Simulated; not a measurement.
Unnamed-code input:

Unnamed-code input:
```yaml
crystal:
  lattice:
    - [1.5308, -6.6709, 0.0]
    - [1.5308, 6.6709, 0.0]
    - [0.0, 0.0, 2.9574]
  atoms:
    - { symbol: Si, position: [0.69871, 0.30129, 0.25] }
    - { symbol: Si, position: [0.30129, 0.69871, 0.75] }
    - { symbol: B, position: [0.46636, 0.53364, 0.75] }
    - { symbol: B, position: [0.53364, 0.46636, 0.25] }
    - { symbol: W, position: [0.08953, 0.91047, 0.75] }
    - { symbol: W, position: [0.91047, 0.08953, 0.25] }
kpoints:
  mp_grid: { grid: [8, 8, 8] }
basis: { xc_grid: 2 }
hamiltonian:
  xc: pbe
  pseudopotentials: { paw: { folder: ./paw }, kind: paw }
scf:
  occupations: { method: gaussian, width: 0.05 }
relax:
  f_tol: 0.02
  max_steps: 150
  cell: {}
output: { eigenvalues: true }
```

Output (shortened):

```
Relaxation: its limit of steps is 150 (relax.max_steps)
basis.fft_grid_basis auto: the FFT boxes are laid along the combinations [[1, 1, 0], [0, 1, 0], [0, 0, 1]] of the cell's own vectors, 3.062, 6.844 and 2.957 Å …
Pseudopotentials: kind: paw
Pseudopotential: Si, paw, valence charge 4
Pseudopotential: B, paw, valence charge 3
Pseudopotential: W, paw, valence charge 14
Functional definition: PBE
Crystal: 6 atoms, lattice volume = 60.401 Å³
Basis set: ecut = 420 eV, 1167 PW (Γ), FFT grids on a1+a2, a2, a3, exchange–correlation on 48×96×40 points (8 copies of the dense FFT grid, shifted against one another)
Bands: 27, of which v1, the nominal top of the filled ones, is band 21 counted from 1 (20 counted from 0)
Symmetry: 8 space group operations
Space group: Cmcm (ITA 63), of the structure as read, at distance tolerance 3.9e-5 Å
k-points: 105 of 512
Initial density: superposition of atomic densities (chi_scale 0.1, normalization cell, long waves kept (reshape's long-wave potential 0.09 eV rms))
Initial wavefunctions: pseudopotential atomic-orbital guess
Eigensolver: davidson
Functional: x = pbe(κ = 0.804, μ = 0.2195149727645171), c = pbe(β = 0.06672455060314922)
all-band conjugate gradients solve this SCF's bands
SCF 1 converged in 7 iterations: F = -22354.576809 eV  dr2 = 6.23e-9
relax step   1: F+E_penalty+E_count = -22354.57680903 eV  Δ(F+E_penalty+E_count) = +0.000e0 eV  max|allowed force component| = 3.700e0 eV/Å  Δτ_max = 0.0000 Å  P = +41.016 GPa  Ω = 60.401 Å³  (7 SCF iters, dr2 threshold 1.00e-7 eV, accepted)
density extrapolation: transplant  |δρ|_rms = 3.900e-2 e/Å³  SAD shift = 2.196e-1 e/Å³
Crystal: 6 atoms, lattice volume = 66.788 Å³
Basis set: ecut = 420 eV, 1321 PW (Γ), FFT grids on a1+a2, a2, a3, exchange–correlation on 48×96×40 points (8 copies of the dense FFT grid, shifted against one another)
Initial density: handed on by an earlier stage of this run
Initial wavefunctions: those handed on with the density
SCF 2 converged in 6 iterations: F = -22355.946222 eV  dr2 = 5.18e-8
relax step   2: F+E_penalty+E_count = -22355.94622161 eV  Δ(F+E_penalty+E_count) = -1.369e0 eV  max|allowed force component| = 9.185e-1 eV/Å  Δτ_max = 0.1188 Å  P = +1.091 GPa  Ω = 66.788 Å³  energy of the carried Pulay correction = -4.476e-3 eV  (6 SCF …
density extrapolation: transplant  |δρ|_rms = 3.729e-2 e/Å³  SAD shift = 1.085e-1 e/Å³
Crystal: 6 atoms, lattice volume = 66.764 Å³
SCF 3 converged in 6 iterations: F = -22356.007197 eV  dr2 = 2.54e-8
relax step   3: F+E_penalty+E_count = -22356.00719717 eV  Δ(F+E_penalty+E_count) = -6.098e-2 eV  max|allowed force component| = 2.502e-1 eV/Å  Δτ_max = 0.0645 Å  P = +0.617 GPa  Ω = 66.764 Å³  energy of the carried Pulay correction = -4.461e-3 eV  (6 SCF …
density extrapolation: transplant  |δρ|_rms = 3.811e-2 e/Å³  SAD shift = 2.744e-2 e/Å³
Crystal: 6 atoms, lattice volume = 66.917 Å³
Basis set: ecut = 420 eV, 1333 PW (Γ), FFT grids on a1+a2, a2, a3, exchange–correlation on 48×96×40 points (8 copies of the dense FFT grid, shifted against one another)
SCF 4 converged in 5 iterations: F = -22356.021004 eV  dr2 = 8.97e-8
relax step   4: F+E_penalty+E_count = -22356.02100393 eV  Δ(F+E_penalty+E_count) = -1.381e-2 eV  max|allowed force component| = 1.016e-1 eV/Å  Δτ_max = 0.0154 Å  P = -0.068 GPa  Ω = 66.917 Å³  energy of the carried Pulay correction = -4.562e-3 eV  (5 SCF …
density extrapolation: transplant  |δρ|_rms = 3.791e-2 e/Å³  SAD shift = 1.089e-2 e/Å³
Crystal: 6 atoms, lattice volume = 66.750 Å³
Basis set: ecut = 420 eV, 1325 PW (Γ), FFT grids on a1+a2, a2, a3, exchange–correlation on 48×96×40 points (8 copies of the dense FFT grid, shifted against one another)
SCF 5 converged in 5 iterations: F = -22356.022434 eV  dr2 = 2.85e-8
relax step   5: F+E_penalty+E_count = -22356.02243404 eV  Δ(F+E_penalty+E_count) = -1.430e-3 eV  max|allowed force component| = 6.721e-2 eV/Å  Δτ_max = 0.0116 Å  P = +0.455 GPa  Ω = 66.750 Å³  energy of the carried Pulay correction = -4.451e-3 eV  (5 SCF …
density extrapolation: transplant  |δρ|_rms = 3.808e-2 e/Å³  SAD shift = 2.024e-3 e/Å³
Crystal: 6 atoms, lattice volume = 66.894 Å³
SCF 6 converged in 4 iterations: F = -22356.022902 eV  dr2 = 6.43e-8
relax step   6: F+E_penalty+E_count = -22356.02290218 eV  Δ(F+E_penalty+E_count) = -4.681e-4 eV  max|allowed force component| = 6.626e-3 eV/Å  Δτ_max = 0.0047 Å  P = -0.032 GPa  Ω = 66.894 Å³  energy of the carried Pulay correction = -4.547e-3 eV  (4 SCF …
Crystal: 6 atoms, lattice volume = 66.894 Å³
Basis set: ecut = 420 eV, 1333 PW (Γ), FFT grids on a1+a2, a2, a3, exchange–correlation on 48×96×48 points (8 copies of the dense FFT grid, shifted against one another)
Initial wavefunctions: pseudopotential atomic-orbital guess (no wavefunctions were taken with the density)
SCF 7 converged in 5 iterations: F = -22356.028584 eV  dr2 = 3.96e-11
relax step   7: F+E_penalty+E_count = -22356.02858425 eV  Δ(F+E_penalty+E_count) = -5.682e-3 eV  max|allowed force component| = 6.370e-3 eV/Å  Δτ_max = 0.0000 Å  P = +0.020 GPa  Ω = 66.894 Å³  stress off target by 6.09e-2 GPa  SCF on the basis re-selected at …
density extrapolation: transplant  |δρ|_rms = 3.804e-2 e/Å³  SAD shift = 3.618e-4 e/Å³
Crystal: 6 atoms, lattice volume = 66.899 Å³
SCF 8 converged in 4 iterations: F = -22356.028587 eV  dr2 = 7.34e-10
relax step   8: F+E_penalty+E_count = -22356.02858651 eV  Δ(F+E_penalty+E_count) = -2.255e-6 eV  max|allowed force component| = 6.865e-4 eV/Å  Δτ_max = 0.0003 Å  P = +0.006 GPa  Ω = 66.899 Å³  energy of the carried Pulay correction = -2.804e-6 eV  (4 SCF …
Crystal: 6 atoms, lattice volume = 66.899 Å³
SCF 9 converged in 4 iterations: F = -22356.028588 eV  dr2 = 9.74e-12
relax step   9: F+E_penalty+E_count = -22356.02858810 eV  Δ(F+E_penalty+E_count) = -1.599e-6 eV  max|allowed force component| = 6.842e-4 eV/Å  Δτ_max = 0.0000 Å  P = +0.006 GPa  Ω = 66.899 Å³  stress off target by 1.20e-2 GPa  SCF on the basis re-selected at …
SCF converged after 4 iterations
Stability not checked: this state was not tested for a lower state beside it, because too few of the mixer's solves of this state at the end of the SCF gave a …
Free energy (F): -22356.028588 eV
Harris-Foulkes:  -22356.028588 eV  (|F-HF|=7.28e-12)
Internal energy: -22356.025506 eV  (E = F + TS)
E sigma→0 (E₀):  -22356.027047 eV
Entropy (-TS):   -0.003083 eV (-0.514 meV/atom)
Fermi energy:    18.482846 eV
--- Per-component energies (eV) ---
  E_band       = -146.475578
  E_kinetic    = 1037.496735
  E_local      = -1694.606412  (includes V_loc(G=0)·N_el)
  E_nonlocal   = 7.986001
  E_hartree    = 739.150937
  E_xc         = -719.669977
  E_vxc        = -643.443299  (∫ρ·V_xc dr)
  E_paw        = -18334.787951  (= ΣΔE_a)
  E_vpaw       = -332.210807  (= ΣTr[D̂ρ^β])
  E_aug_tail   = 0.000365  (compensation charges beyond the density's cutoff)
  E_ewald      = -3391.595204
  E_smearing   = -0.003083  (= −TS)
  E_closure    = 0.000000  (closes the sum)
  Σ components = -22356.028588   (vs F -22356.028588, Δ=0.00e0)
--- Forces (eV/Å), atoms counted from 1 ---
  atom   1  Si     0.00000000    -0.00044273     0.00000000
  atom   2  Si     0.00000000     0.00044273     0.00000000
  atom   3  B      0.00000000     0.00066154     0.00000000
  atom   4  B      0.00000000    -0.00066154     0.00000000
  atom   5  W      0.00000000    -0.00068425     0.00000000
  atom   6  W      0.00000000     0.00068425     0.00000000
  max |Σ_I F_I| component: 6.94e-18 eV/Å
--- Stress (GPa, compression-positive) ---
        0.005859       0.000000       0.000000
        0.000000       0.000308       0.000000
        0.000000       0.000000       0.012040
  P = ⅓ Tr σ = 0.0061 GPa (0.061 kbar)
  The stress holds the Pulay correction. Without it, at fixed plane waves, as pw.x and ABINIT print it: P = -0.0814 GPa
  The stress includes an estimate of the error left by incomplete SCF convergence (largest component -0.0001 GPa).
--- Band table (eV; the first three rows and the last of 105) ---
  k-point 0: bands = ["-56.1305", "-56.1217", "-20.5246", "-20.4212", "-20.3958", "-20.3394", "-20.2959", "-20.2545", "3.3917", "6.3402", "7.0080", "12.2325", "13.2882", "13.5948", "13.9097", "14.0829", "14.7770", "15.7147", "16.1083", "18.2999", "18.6140", …
  k-point 1: bands = ["-56.1287", "-56.1206", "-20.5153", "-20.4163", "-20.3928", "-20.3605", "-20.3156", "-20.2941", "3.6473", "6.4849", "7.2944", "12.0614", "12.3839", "13.5613", "13.9707", "14.1692", "14.9367", "15.6924", "15.8695", "17.8742", "17.8857", …
  k-point 2: bands = ["-56.1241", "-56.1180", "-20.4974", "-20.4423", "-20.4041", "-20.3861", "-20.3814", "-20.3338", "4.3867", "6.9112", "8.0826", "10.4368", "11.9541", "12.7116", "14.0667", "14.1150", "14.8517", "15.3180", "16.8573", "17.1726", "17.1794", …
  k-point 104: bands = ["-56.1160", "-56.1160", "-20.5636", "-20.5636", "-20.3816", "-20.3816", "-20.3810", "-20.3810", "7.2730", "7.2730", "7.9139", "7.9139", "12.6030", "12.6030", "13.1130", "13.1130", "14.3304", "14.3304", "17.0472", "17.0472", "17.2725", …
  band table: 27 of 27 bands, residual norms ≤ 1.0e-3 eV
--- Relaxed structure (7 steps of the walk, 7 accepted, 2 SCFs on fresh bases) ---
  F+E_penalty+E_count = -22356.02858810 eV   max|allowed force component| = 6.842e-4 eV/Å   (the final SCF, on the basis selected at the relaxed cell)
to start a new deck from the relaxed geometry:
  cell:  # Å, volume = 66.8994 Å³
    - [1.5774399915809603, -6.743402449835406, -2.7460065889011072e-17]
    - [1.5774399915809603, 6.743402449835406, 2.7460065889011072e-17]
    - [0.0, 1.217382944732515e-17, 3.144561813703952]
  atoms:
    - { symbol: Si, position: [0.7030580333292273, 0.2969419666707726, 0.25] }
    - { symbol: Si, position: [0.2969419666707726, 0.7030580333292273, 0.75] }
    - { symbol: B, position: [0.46765978768034383, 0.5323402123196561, 0.75] }
    - { symbol: B, position: [0.5323402123196561, 0.46765978768034383, 0.25] }
    - { symbol: W, position: [0.10257130953883942, 0.8974286904611606, 0.75] }
    - { symbol: W, position: [0.8974286904611606, 0.10257130953883942, 0.25] }
```

Cost: around 70 core-seconds (rough) on shared cores.

The start of the workflow was typed in or built on a structure type; neither database checked (COD, Materials Project) lists it. Its standing as an ambient phase is unchecked. The PBE relaxation kept the symmetry of its start; its stability against distortions is not shown here. No spin polarisation was allowed. Scalar-relativistic: spin–orbit coupling is off unless named, which matters more the heavier the elements.

Potentials: the earlier of the program's two PAW sets.

The unnamed code is a plane-wave DFT program.
